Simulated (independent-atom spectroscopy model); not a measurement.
## X-ray reflectivity of NiO / SiO₂

Simulated: specular X-ray reflectivity by Parratt recursion with Névot-Croce roughness and Henke factors; no beam divergence or background; θ is the grazing angle of incidence, not 2θ. Photon energy 6930.3 eV; layers from the top.

```tsv
layer	density (g/cm³)	thickness (nm)	roughness of its top (nm)
NiO	6.6	3.09	0.61
SiO₂	2.2	substrate	0.82
```

```csv
θ (°),log₁₀ R
0.1,-0.01
0.15,-0.01
0.2,-0.02
0.25,-0.06
0.3,-0.50
0.35,-0.72
0.4,-0.89
0.45,-1.05
0.5,-1.19
0.55,-1.33
0.6,-1.46
0.65,-1.59
0.7,-1.71
0.75,-1.84
0.8,-1.97
0.85,-2.10
0.9,-2.23
0.95,-2.36
1,-2.50
1.05,-2.64
1.1,-2.79
1.15,-2.94
1.2,-3.10
1.25,-3.26
1.3,-3.43
1.35,-3.60
1.4,-3.78
1.45,-3.95
1.5,-4.13
1.55,-4.30
1.6,-4.45
1.65,-4.57
1.7,-4.67
1.75,-4.74
1.8,-4.79
1.85,-4.83
1.9,-4.86
1.95,-4.90
2,-4.94
2.05,-4.98
2.1,-5.04
2.15,-5.09
2.2,-5.16
2.25,-5.23
2.3,-5.31
2.35,-5.39
2.4,-5.48
2.45,-5.57
2.5,-5.67
2.55,-5.78
```

The reflectivity stays below one half from 0.3° on. Away from its ends the grid shows no minima deeper than 0.02 in log₁₀ R, and log₁₀ R is -5.8 at 2.55°.
